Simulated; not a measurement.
An input:

Input:
```yaml
crystal:
  lattice:
    - [2.0690014894, 1.1945385668, 9.847]
    - [-2.0690014894, 1.1945385668, 9.847]
    - [0.0, -2.3890771337, 9.847]
  atoms:
    - { symbol: Se, position: [0.0, 0.0, 0.0] }
    - { symbol: Bi, position: [0.601435, 0.601435, 0.601435] }
    - { symbol: Bi, position: [0.398565, 0.398565, 0.398565] }
    - { symbol: Se, position: [0.215429, 0.215429, 0.215429] }
    - { symbol: Se, position: [0.784571, 0.784571, 0.784571] }
    - { symbol: H, position: [0.165668, 0.165668, 0.165668] }
kpoints:
  mp_grid: { grid: [7, 7, 7] }
basis: { xc_grid: 2 }
hamiltonian:
  xc: pbe
  dispersion: d3bj
  pseudopotentials: { paw: { folder: ./paw }, kind: paw }
scf:
  occupations: { method: gaussian, width: 0.05 }
relax:
  f_tol: 0.02
  max_steps: 150
  cell: {}
output: { eigenvalues: true }
```

**Question.** How many symmetry operations and irreducible k-points will the run report?

**Answer.** 6 operations, 44 of 343 k-points.

**Question.** With a cutoff of 420 eV, how many plane waves at Γ?

**Answer.** 2811.

It took about 7 core-minutes (a rough figure) on shared server cores.

Space group R3m. The start of the workflow was typed in or built on a structure type; neither database checked (COD, Materials Project) lists it. Whether it is the stable phase at ambient conditions was not checked. Symmetry was held in the PBE+D3(BJ) relaxation; whether a distortion lowers the energy is not shown. Scalar-relativistic: spin–orbit coupling is off unless named, which matters more the heavier the elements.

Potentials: the earlier of the program's two PAW sets.

The program is a plane-wave DFT code.
